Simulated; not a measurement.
**How far is this CdBr3 from the hull?**

The calculation used an electronic-structure code, DFT PBE, scalar-relativistic, plane waves, PAW. Settings: cutoff 420 eV, Γ-centred meshes spaced at most about 0.3 Å⁻¹, and about 0.25 Å⁻¹ or finer for metals (2π included), Gaussian smearing. No spin polarisation.

Formation energies are uncorrected and refer to the elements' standard structures at the same level. The references include crystalline Br.

All energies are static (0 K, no zero-point motion). No dispersion correction is applied, so the spacing and binding between layers, chains or molecules are poorly described (CdBr2 R-3m). In CdBr3 P4/mmm an odd number of electrons in the primitive cell allows no gap without spin; a larger cell or a magnetic state could open one. The reference form of Br is held partly by dispersion forces, which this level lacks.

The competitors are the elements and 1 reference phase of this chemical system (from databases or known types: CdBr2), relaxed at the same level; other known phases may be missing.

The candidate was reached from: MgPt3 type (P4/mmm).

```
CELL_PARAMETERS angstrom
5.20683 0.00000 0.00000
0.00000 5.20683 0.00000
0.00000 0.00000 3.91616
ATOMIC_POSITIONS crystal
Cd 0.00000 0.00000 0.00000
Br 0.50000 0.50000 0.00000
Br 0.00000 0.50000 0.50000
Br 0.50000 0.00000 0.50000
```

Task: Into what would it decompose?

Result: Its formation energy is 0.078 eV/atom. The lowest competing mixture at this composition is this:

| phase | space group | source | share of atoms | ΔE_f (eV/atom) |
| --- | --- | --- | --- | --- |
| Br | - | element | 0.2500 | 0.000 |
| CdBr2 | R-3m (No. 166) | Materials Project | 0.7500 | -0.887 |

The mixture lies at -0.665 eV/atom, and the candidate lies 0.74 eV/atom above it. The candidate matches no cell in the subsets of the Crystallography Open Database and the Materials Project at hand. A phase this far over the hull is unlikely to be made.
